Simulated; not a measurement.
A plane-wave DFT run (scalar-relativistic PAW potentials unless the input names others): input and command.

```yaml
crystal:
  lattice:
    - [3.897337, 0.0, 0.0]
    - [0.0, 3.897337, 0.0]
    - [0.0, 0.0, 3.897337]
  atoms:
    - { symbol: Cu, position: [0.5, 0.5, 0.0] }
    - { symbol: Cu, position: [0.5, 0.0, 0.5] }
    - { symbol: Cu, position: [0.0, 0.5, 0.5] }
    - { symbol: Sb, position: [0.0, 0.0, 0.0] }
basis:
  ecutwfc: 420
  xc_grid: 3
kpoints:
  mp_grid: { grid: [12, 12, 12] }
hamiltonian:
  xc: pbe
scf:
  occupations: { method: gaussian, width: 0.1 }
output:
  forces: true
  eigenvalues: true
  stress: true
relax:
  adjacent_minimum: "off"
  f_tol: 0.1
  max_steps: 80
  cell: { stress_tol: 0.05 }
  max_displacement: 0.05
```

```bash
dft run input.yaml --threads 1 --pin off --max-ram 2560MiB --backend cpu --events-out ev --progress --plain --runs-dir out
```

Abridged log:
```
Basis set: ecut = 420 eV, 1189 PW (Γ), exchange–correlation on 81×81×81 points (27 copies of the dense FFT grid, shifted against one another)
Bands: 44, of which v1, the nominal top of the filled ones, is band 36 counted from 1 (35 counted from 0)
Symmetry: 48 space group operations
k-points: 84 of 1728
SCF iter   1: F=—  HF=-26359.644067 eV  |F-HF|=—  |Δ(HF+E_count)|=         —  Δρ=5.22e-3  dr2=1.17e-2  ethr=1.77e-3  ⟨swp⟩=6.4  Hψ=14390  notcnv=0  defer=44
SCF iter   2: F=—  HF=-26359.641966 eV  |F-HF|=—  |Δ(HF+E_count)|=   2.10e-3  Δρ=1.63e-3  dr2=1.67e-3  ethr=1.63e-5  ⟨swp⟩=2.1  Hψ=5730  notcnv=0  defer=50
SCF iter   3: F=—  HF=-26359.641480 eV  |F-HF|=—  |Δ(HF+E_count)|=   4.86e-4  Δρ=1.19e-3  dr2=9.69e-4  ethr=2.32e-6  ⟨swp⟩=2.5  Hψ=5237  notcnv=0  defer=50
SCF iter   4: F=—  HF=-26359.641279 eV  |F-HF|=—  |Δ(HF+E_count)|=   2.01e-4  Δρ=3.45e-4  dr2=9.59e-5  ethr=1.35e-6  ⟨swp⟩=2.3  Hψ=4720  notcnv=0  defer=50
SCF iter   5: F=—  HF=-26359.641258 eV  |F-HF|=—  |Δ(HF+E_count)|=   2.04e-5  Δρ=1.42e-4  dr2=1.41e-5  ethr=1.33e-7  ⟨swp⟩=2.0  Hψ=4921  notcnv=0  defer=50
SCF iter   6: F=—  HF=-26359.641256 eV  |F-HF|=—  |Δ(HF+E_count)|=   2.25e-6  Δρ=2.72e-5  dr2=8.47e-7  ethr=1.96e-8  ⟨swp⟩=2.2  Hψ=4651  notcnv=0  defer=50
SCF iter   7: F=—  HF=-26359.641256 eV  |F-HF|=—  |Δ(HF+E_count)|=   6.33e-8  Δρ=9.19e-6  dr2=1.31e-7  ethr=1.18e-9  ⟨swp⟩=2.1  Hψ=5305  notcnv=0  defer=50
SCF iter   8: F=-26359.641256 eV  HF=-26359.641256 eV  |F-HF|=9.83e-9  |Δ(HF+E_count)|=   2.55e-8  Δρ=3.52e-6  dr2=1.34e-8  ethr=1.39e-10  ⟨swp⟩=8.1  Hψ=14940  notcnv=0
SCF 1 converged in 8 iterations: F = -26359.641256 eV  dr2 = 1.34e-8
relax step   1: F+E_penalty+E_count = -26359.64125582 eV  Δ(F+E_penalty+E_count) = +0.000e0 eV  max|allowed force component| = 6.160e-29 eV/Å  Δτ_max = 0.0000 Å  P = +1.098 GPa  Ω = 59.198 Å³  (8 SCF iters, dr2 threshold 1.00e-7 eV, accepted)
Crystal: 4 atoms, lattice volume = 59.834 Å³
Initial density: handed on by an earlier stage of this run
Initial wavefunctions: those handed on with the density
   ...
SCF iter   5: F=-26359.642939 eV  HF=-26359.642939 eV  |F-HF|=1.38e-10  |Δ(HF+E_count)|=   1.71e-8  Δρ=1.08e-6  dr2=4.34e-10  ethr=1.73e-11  ⟨swp⟩=2.0  Hψ=6724  notcnv=0
SCF iter   6: F=-26359.642939 eV  HF=-26359.642939 eV  |F-HF|=1.09e-11  |Δ(HF+E_count)|=  3.64e-12  Δρ=3.40e-7  dr2=5.91e-11  ethr=1.00e-12  ⟨swp⟩=1.0  Hψ=10772  notcnv=0
SCF 3 converged in 6 iterations: F = -26359.642939 eV  dr2 = 5.91e-11
relax step   3: F+E_penalty+E_count = -26359.64293913 eV  Δ(F+E_penalty+E_count) = -2.955e-5 eV  max|allowed force component| = 1.762e-29 eV/Å  Δτ_max = 0.0000 Å  P = -0.001 GPa  Ω = 59.796 Å³  energy of the carried Pulay correction = -3.439e-4 eV  (6 SCF iters, dr2 threshold 1.16e-8 eV, accepted)
Initial wavefunctions: pseudopotential atomic-orbital guess (no wavefunctions were taken with the density)
SCF iter   1: F=—  HF=-26359.643140 eV  |F-HF|=—  |Δ(HF+E_count)|=         —  Δρ=2.38e-4  dr2=7.22e-7  ethr=2.69e-8  ⟨swp⟩=3.6  Hψ=24181  notcnv=0
SCF iter   2: F=—  HF=-26359.643227 eV  |F-HF|=—  |Δ(HF+E_count)|=   8.69e-5  Δρ=1.21e-4  dr2=2.44e-7  ethr=1.00e-9  ⟨swp⟩=1.3  Hψ=3931  notcnv=0
SCF iter   3: F=—  HF=-26359.643257 eV  |F-HF|=—  |Δ(HF+E_count)|=   3.03e-5  Δρ=1.38e-5  dr2=1.93e-8  ethr=3.39e-10  ⟨swp⟩=2.5  Hψ=4918  notcnv=0
SCF iter   4: F=—  HF=-26359.643257 eV  |F-HF|=—  |Δ(HF+E_count)|=   2.14e-7  Δρ=1.80e-6  dr2=7.45e-10  ethr=2.68e-11  ⟨swp⟩=2.1  Hψ=6592  notcnv=0
SCF iter   5: F=—  HF=-26359.643253 eV  |F-HF|=—  |Δ(HF+E_count)|=   4.28e-6  Δρ=6.50e-7  dr2=4.32e-11  ethr=1.04e-12  ⟨swp⟩=2.0  Hψ=5304  notcnv=0
SCF iter   6: F=-26359.643253 eV  HF=-26359.643253 eV  |F-HF|=3.64e-12  |Δ(HF+E_count)|=  3.75e-10  Δρ=1.87e-7  dr2=1.08e-11  ethr=1.00e-12  ⟨swp⟩=4.2  Hψ=12083  notcnv=0
SCF 4 converged in 6 iterations: F = -26359.643253 eV  dr2 = 1.08e-11
SCF converged after 6 iterations
Free energy (F): -26359.643253 eV
Harris-Foulkes:  -26359.643253 eV  (|F-HF|=3.64e-12)
Internal energy: -26359.635450 eV  (E = F + TS)
E sigma→0 (E₀):  -26359.639352 eV
Entropy (-TS):   -0.007803 eV (-1.951 meV/atom)
Fermi energy:    15.638422 eV
--- Forces (eV/Å), atoms counted from 1 ---
  atom   1  Cu     0.00000000     0.00000000     0.00000000
  atom   2  Cu     0.00000000     0.00000000     0.00000000
  atom   3  Cu     0.00000000     0.00000000     0.00000000
  atom   4  Sb     0.00000000     0.00000000     0.00000000
--- Stress (GPa, compression-positive) ---
       -0.007016       0.000000       0.000000
        0.000000      -0.007016       0.000000
        0.000000       0.000000      -0.007016
  P = ⅓ Tr σ = -0.0070 GPa (-0.070 kbar)
--- Relaxed structure (3 steps of the walk, 3 accepted, 1 SCFs on fresh bases) ---
  F+E_penalty+E_count = -26359.64325300 eV   max|allowed force component| = 1.315e-29 eV/Å   (the final SCF, on the basis selected at the relaxed cell)
  cell:  # Å, volume = 59.7962 Å³
    - [3.91042998, 0.0, 0.0]
    - [0.0, 3.91042998, 0.0]
    - [0.0, 0.0, 3.91042998]
  atoms:
    - { symbol: Cu, position: [0.5, 0.5, 0.0] }
    - { symbol: Cu, position: [0.5, 0.0, 0.5] }
    - { symbol: Cu, position: [0.0, 0.5, 0.5] }
    - { symbol: Sb, position: [0.0, 0.0, 0.0] }
```

Apart from outputs and empty bands, the input differs from a reference run on usual settings in basis.xc_grid: not typed → 3; relax.f_tol: 0.01 → 0.1; relax.max_displacement: not typed → 0.05. The reference, at the same start, ended its own course with a relaxed volume of 14.95 Å³/atom, pressure -0.01 GPa, largest force 0.000 eV/Å, no gap on the mesh. This run converged in 26 SCF iterations over all its steps (reference: 26) with an energy at zero smearing within 0.01 meV/atom of the reference's, a relaxed volume of 14.95 Å³/atom, pressure -0.01 GPa, largest force 0.000 eV/Å, no gap on the mesh.

It took 86 s on 1 thread of Arm Neoverse N1, on a shared host, peak memory 0.47 GiB.